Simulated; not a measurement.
Settings and field gradients in CdSe with potassium replacing Cd

Cell: a supercell of CdSe (wurtzite type, P6_3mc) built from a structure deposited in the COD (the entry's cell lengths or inner coordinates differ somewhat from later room-temperature determinations), with all atoms left at the host's positions.

Space group P3m1 (No. 156); a = 8.6000, c = 14.0400 Å, γ = 120.00°.

```csv
site,Wyckoff,site symmetry,x,y,z
K,1a,3m.,0.0000,0.0000,0.0000
Cd2,1a,3m.,0.0000,0.0000,0.5000
Cd3,3d,.m.,0.0000,0.5000,0.0000
Cd4,3d,.m.,0.0000,0.5000,0.5000
Cd9,3d,.m.,0.1667,0.8333,0.2500
Cd10,3d,.m.,0.1667,0.8333,0.7500
Cd15,1c,3m.,0.6667,0.3333,0.2500
Cd16,1c,3m.,0.6667,0.3333,0.7500
Se17,1a,3m.,0.0000,0.0000,0.1925
Se18,1a,3m.,0.0000,0.0000,0.6925
Se19,3d,.m.,0.0000,0.5000,0.1925
Se20,3d,.m.,0.0000,0.5000,0.6925
Se25,3d,.m.,0.1667,0.8333,0.4425
Se26,3d,.m.,0.1667,0.8333,0.9425
Se31,1c,3m.,0.6667,0.3333,0.4425
Se32,1c,3m.,0.6667,0.3333,0.9425
```

One atom of each set is listed.

Reference run. Computed with an electronic-structure code: DFT, PBE, plane waves and PAW, scalar-relativistic, 420 eV cutoff, Γ-centred 3×3×2 k-points, Fermi–Dirac smearing 0.01 eV, cell charge -1.

It gives V_zz (10²¹ V/m²) K 1.19 (η 0.00), Se26 -23.6 (η 0.05), Cd3 5.21 (η 0.11), among others. Each of these runs changes the input as listed (caps on SCF iterations aside):

A. hamiltonian.xc: pbe → revpbe
B. kpoints.mp_grid.shift: not typed → [0.5, 0.5, 0.5]; basis.ecutwfc: not typed → 58.8 Ry; scf.mixing.preconditioner: not typed → ldos

(1) Which of these changes matter for the gradients?

## Answers

(1) 

```csv
run,K V_zz (η),Se26 V_zz (η),Cd3 V_zz (η),"largest change of a gradient tensor, all atoms",note
A,1.17 (0.00),-23.5 (0.05),5.28 (0.12),0.10,converged
B,1.18 (0.01),-23.5 (0.05),5.18 (0.12),0.34,converged; the mesh lowers the symmetry
```

Run B moves them most, on Se17 (V_zz from -20.5 to -20.8); against its own size the tensor moves most on Se18 among sites above 0.3 (by 0.23, V_zz from -0.97 to -1.10).

Run B changes kpoints.mp_grid.shift, basis.ecutwfc together, so the table can't tell their shares apart.

On the reference run: The defect repeats with the cell of 32 atoms, so it feels its images: sites between two images don't show the values beside a lone defect, and zeros or small values of η there can come from the images' arrangement. Cd and Se carry a gradient in the pure host already, so the values there aren't the defect's effect alone. A uniform background compensates the cell's charge. Without spin–orbit coupling (the program notes it for Cd) the gradients can shift by some per cent, and by up to a factor of two, as the program warns. With a gap of 0.6 eV on this mesh, small gradients can still move by 0.1 × 10²¹ V/m² or more as the k-mesh gets denser. The neighbours have not yet relaxed around the defect (largest force 2.1 eV/Å), so a real crystal will differ.

Cost: 3 timed runs behind this (inputs of 32 atoms) took 46 s to 2.7 min of wall time each, on 4 threads of Intel Xeon 6975P-C (Granite Rapids). Launch command: `dft run input.yaml --threads 4 --pin off --max-ram 8192MiB --backend cpu --events-out ev --progress --plain --runs-dir out`. The machines were shared with other jobs. The program was a development build.
